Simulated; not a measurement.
Na2CoF6, settings compared

The input file (plane waves):

```yaml
crystal:
  lattice:
    - [0.0, 3.809638, 3.809638]
    - [3.809638, 0.0, 3.809638]
    - [3.809638, 3.809638, 0.0]
  atoms:
    - { symbol: F, position: [0.805, 0.195, 0.195] }
    - { symbol: F, position: [0.195, 0.805, 0.195] }
    - { symbol: F, position: [0.195, 0.805, 0.805] }
    - { symbol: F, position: [0.805, 0.195, 0.805] }
    - { symbol: F, position: [0.195, 0.195, 0.805] }
    - { symbol: F, position: [0.805, 0.805, 0.195] }
    - { symbol: Na, position: [0.25, 0.25, 0.25] }
    - { symbol: Na, position: [0.75, 0.75, 0.75] }
    - { symbol: Co, position: [0.0, 0.0, 0.0] }
  symmetry: { tolerance: 0.0003 }
kpoints:
  mp_grid: { grid: [4, 4, 4], shift: [0, 0, 0] }
magnetization:
  spin_polarized: false
scf:
  occupations: { method: gaussian, width: 0.0176 }
hamiltonian:
  pseudopotentials: { kind: paw }
  xc: r2scan
basis:
  ecutwfc: 500
output:
  forces: true
  stress: true
  eigenvalues: true
```

Run with:

```bash
dft run input.yaml --threads 1 --pin off --max-ram 2560MiB --backend cpu --events-out ev --progress --plain --runs-dir out
```

Origin of the cell: a known structure type with other elements, at an estimated volume, so it need not be a known compound.

Output of this run (shortened):

```
Pseudopotentials: kind: paw
Pseudopotential: F, paw, valence charge 7, recommended cutoff 500 eV (meta_gga), F.paw
Pseudopotential: Na, paw, valence charge 9, recommended cutoff 500 eV (meta_gga), Na.paw
Pseudopotential: Co, paw, valence charge 17, recommended cutoff 500 eV (meta_gga), Co.paw
Functional definition: r2SCAN
  exchange = r2scan_x(k0 = k0, k1 = k1, a1 = a1)
  correlation = r2scan_c
Crystal: 9 atoms, lattice volume = 110.581 Å³
Basis set: ecut = 500 eV, 2741 PW (Γ), exchange–correlation on 160×160×160 points (64 copies of the dense FFT grid, shifted against one another)
Bands: 48, of which v1, the nominal top of the filled ones, is band 39 counted from 1 (38 counted from 0)
Symmetry: 48 space group operations
[… 11 lines left out …]
Initial density: superposition of atomic densities (neutral atoms: chi_scale 0, normalization atom), corrected by the library's trained network
Functional: x = r2scan, c = r2scan; τ floored in thin density (d = 2e-4 eV/Å³)
SCF iter   1: F=—  HF=-12959.236242 eV  Δρ=2.76e-2  dr2=5.23e-1  dr2_τ=7.72e-1
SCF iter   2: F=—  HF=-12959.420464 eV  Δρ=2.16e-2  dr2=4.54e-1  dr2_τ=2.92e-2  defer=28
SCF iter   3: F=—  HF=-12959.420964 eV  Δρ=2.38e-2  dr2=4.74e-1  dr2_τ=3.25e-2  defer=12
SCF iter   4: F=—  HF=-12959.421101 eV  Δρ=2.41e-2  dr2=4.72e-1  dr2_τ=3.62e-2  defer=12
SCF iter   5: F=—  HF=-12959.388996 eV  Δρ=1.69e-2  dr2=2.73e-1  dr2_τ=9.83e-3  defer=12
SCF iter   6: F=—  HF=-12959.340804 eV  Δρ=6.27e-3  dr2=4.68e-2  dr2_τ=1.97e-3  defer=20
SCF iter   7: F=—  HF=-12959.333469 eV  Δρ=1.50e-3  dr2=3.26e-3  dr2_τ=2.09e-4  defer=12
SCF iter   8: F=—  HF=-12959.333775 eV  Δρ=1.12e-3  dr2=1.01e-3  dr2_τ=2.70e-5  defer=14
SCF iter   9: F=—  HF=-12959.333684 eV  Δρ=6.68e-5  dr2=4.39e-6  dr2_τ=7.35e-7  defer=6
SCF iter  10: F=—  HF=-12959.333693 eV  Δρ=1.78e-5  dr2=1.84e-7  dr2_τ=1.39e-8  defer=6
SCF iter  11: F=-12959.333693 eV  HF=-12959.333693 eV  Δρ=2.12e-6  dr2=5.39e-9  dr2_τ=4.57e-10
SCF 1 converged in 11 iterations: F = -12959.333693 eV  dr2 = 5.39e-9
SCF converged after 11 iterations
Free energy (F): -12959.333693 eV
Harris-Foulkes:  -12959.333693 eV  (|F-HF|=5.93e-10)
Internal energy: -12959.329952 eV  (E = F + TS)
E sigma→0 (E₀):  -12959.331823 eV
Entropy (-TS):   -0.003742 eV (-0.416 meV/atom)
Fermi energy:    3.930656 eV
--- Per-component energies (eV) ---
  E_band       = -1283.724529
  E_kinetic    = 1991.233273
  E_local      = -13432.700001  (includes V_loc(G=0)·N_el)
  E_nonlocal   = 1144.904506
  E_hartree    = 5513.773589
  E_xc         = -715.540105
  E_vxc        = -1050.613386  (∫ρ·V_xc dr)
  E_paw        = -3287.000560  (= ΣΔE_a)
  E_vpaw       = -1040.466825  (= ΣTr[D̂ρ^β])
  E_aug_tail   = 0.006542  (compensation charges beyond the density's cutoff)
  E_vtau       = 76.370748  (kinetic-family band-sum trace: ∫τ·v_τ [+ j·A + Jᵃ·Aᵃ] dr)
  E_ewald      = -4173.471106
  E_core_change = -0.536090  (= ΣΔE_core)
  E_smearing   = -0.003742  (= −TS)
  Σ components = -12959.333693   (vs F -12959.333693, Δ=0.00e0)
--- Forces (eV/Å), atoms counted from 1 ---
  atom   1  F     17.952105     0.000000    -0.000000
[… 3 lines left out …]
  atom   5  F      0.000000     0.000000    17.952105
  atom   6  F      0.000000     0.000000   -17.952105
  atom   7  Na    -0.000000     0.000000     0.000000
  atom   8  Na     0.000000     0.000000    -0.000000
  atom   9  Co    -0.000000     0.000000     0.000000
  max |Σ_I F_I| component: 7.11e-15 eV/Å
--- Stress (GPa, compression-positive) ---
       73.019072       0.000000      -0.000000
        0.000000      73.019072       0.000000
        0.000000       0.000000      73.019072
  P = ⅓ Tr σ = 73.0191 GPa (730.191 kbar)
```

The same input was run again with these changes:

1. `kpoints.mp_grid.shift` [0, 0, 0] → [0.5, 0.5, 0.5]; typed moments: none
2. `hamiltonian.hubbard` default → { sites: [{ species: Co, l: d, u_eff: 2.0 }], double_counting: fll }; `hamiltonian.pseudopotentials` { kind: paw } → { kind: paw, source: jth }
3. `accuracy` default → high
4. `kpoints.mp_grid.grid` [4, 4, 4] → [4, 3, 5]; `scf.max_iter` default → 50

```tsv
run	end	SCF iterations	P (GPa)	max force component (eV/Å)	moment (μB)	ΔE(σ→0) (meV/atom)
base	converged	11	73.02	17.952	–	0
1	converged	12	73.00	17.952	–	-0.43
2	converged	21	75.02	18.424	–	–
3	converged	14	73.02	17.952	–	0.00
4	converged	22	73.01	17.967	–	-0.22
```

Energies are compared only where functional, datasets, charge and starting cell are the same.

Caveats of the base run: no spin polarisation, so a magnetic state may lie lower; the given cell is far from equilibrium, with atoms too close or a volume far off; the k mesh is coarse if the cell is a metal.

Run 1: the k mesh keeps only part of the crystal's symmetry.
Run 2: the cutoff lies below the datasets' advice.
Run 4: the k mesh keeps only part of the crystal's symmetry.

The base run ran for 11 s on 1 thread of Arm Neoverse V1 (shared host), peak memory 0.63 GiB, from the program's own first density.
